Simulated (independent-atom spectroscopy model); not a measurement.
Simulated for a thin foil from relativistic binary-encounter-Bethe cross sections with tabulated yields, Coster-Kronig feeding and branching; no absorption or detector response. Only a fixed set of main lines is modelled (Kα, Kβ; from Sc Lℓ, Lη, Lα, Lβ1-4,6,15, Lγ1-3; from Gd Mα and Mβ, which are rough), and Siegbahn partners within 80 eV are merged at their weighted mean. Lines under 0.5 % are left out. Conditions: 200 keV beam, spectrum up to 20 keV.

Q: Every element of the compound shows at least one peak. Which elements are present, and in what ratio?

```csv
energy (keV),relative intensity
1.522,100.0
1.570,25.9
2.634,2.3
2.806,0.69
2.984,61.3
3.151,23.3
3.223,5.7
3.348,5.6
3.520,2.2
3.747,1.0
6.545,2.7
7.411,59.9
7.580,0.67
8.313,4.9
8.402,25.1
8.456,0.63
8.537,6.5
8.757,10.2
9.780,4.5
10.121,2.8
```

In this model the signal per atom, relative to the largest, is 1.00 for the peak at 1.522, 0.613 for the peak at 2.984.

A: YbAg. Assignments: 1.522 Yb Mα1,2, 1.570 Yb Mβ, 2.634 Ag Lℓ, 2.806 Ag Lη, 2.984 Ag Lα1,2, 3.151 Ag Lβ1, 3.223 Ag Lβ3,4, 3.348 Ag Lβ2,15, 3.520 Ag Lγ1, 3.747 Ag Lγ2,3, 6.545 Yb Lℓ, 7.411 Yb Lα1,2, 7.580 Yb Lη, 8.313 Yb Lβ4, 8.402 Yb Lβ1, 8.456 Yb Lβ6, 8.537 Yb Lβ3, 8.757 Yb Lβ2,15, 9.780 Yb Lγ1, 10.121 Yb Lγ2,3. Intensity over signal per atom gives Yb 100.0/1.00 ≈ 100, Ag 61.3/0.613 ≈ 100, in the ratio 1 : 1.
